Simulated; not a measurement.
CaHg (CsCl type)

```xyz
2
Lattice="3.7183 0.0000 0.0000 0.0000 3.7183 0.0000 0.0000 0.0000 3.7183" Properties=species:S:1:pos:R:3 pbc="T T T"
Ca     0.0000     0.0000     0.0000
Hg     1.8592     1.8592     1.8592
```

Equation-of-state scan: isotropic scaling of the cell above, V₀ being its volume. Symmetry pins the atoms to their sites.

All values below come from PBEsol (plane waves to 420 eV, PAW, scalar-relativistic). k mesh 13×13×13 (Γ-centred), Fermi-Dirac smearing 0.05 eV. Energies are smeared free energies. Compression counts positive. CaHg was relaxed with its symmetry unable to fall. Spin-orbit coupling is left out, though Hg is heavy. This structure of CaHg comes from the Materials Project and wasn't matched to a measured cell, so whether it has been observed is unchecked. ΔE is measured from the relaxed starting cell.

The scan covers V/V₀ from 0.900 to 1.100 in 11 points.

Q: What pressure does the cell carry at V/V₀ = 0.900?

A: 5.8 GPa.

Q: What is ΔE at V/V₀ = 1.100?

A: 29 meV/atom.

Q: What is ΔE at V/V₀ = 0.900?

A: 42 meV/atom.

(Under strain, the slope of the energy per volume gives the stress and its curvature an elastic modulus.)
